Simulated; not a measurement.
SiB$_{2}$Mo$_{5}$:
```xyz
16
Lattice="-2.9825 2.9825 5.4795 2.9825 -2.9825 5.4795 2.9825 2.9825 -5.4795" Properties=species:S:1:pos:R:3 pbc="T T T"
Mo     0.9784     3.9608     1.5281
Mo     2.0041     0.9784     1.5281
Mo     2.0041    -0.9784     7.0076
Mo     0.9784     2.0041     7.0076
Mo     0.9784     2.0041     3.9513
Mo     2.0041    -0.9784     3.9513
Mo     2.0041     0.9784    -1.5281
Mo     0.9784     3.9608    -1.5281
Mo     0.0000     0.0000     0.0000
Mo     0.0000     0.0000     5.4795
B     -0.7243     2.2582     5.4795
B      0.7243     2.2582     0.0000
B      3.7067     0.7243     0.0000
B      2.2582     0.7243     5.4795
Si     0.0000     0.0000     2.7397
Si     0.0000     0.0000     8.2192
```

This is the LDA-relaxed structure.

Task: All from the unnamed program at the LDA level (PAW), unless another level is named. Predict the electronic character.

Result: metallic (no gap).

Task: Predict the formation energy from the elements (no fitted shifts).

Result: -0.45 eV/atom.

Task: What about the density of states at the Fermi level?

Result: 0.59 states/eV per atom (mean over ±0.08 eV).

Space group I4/mcm. The workflow started from an entry of the Crystallography Open Database (COD). Its standing as an ambient phase is unchecked. The LDA relaxation kept the symmetry of its start; whether a distortion lowers the energy is not shown. No spin polarisation was allowed. The references are the lowest solids computed at this level, not always the standard phases. Scalar-relativistic: spin–orbit coupling is off unless named, which matters more the heavier the elements.

Potentials: the later of the program's two PAW sets.
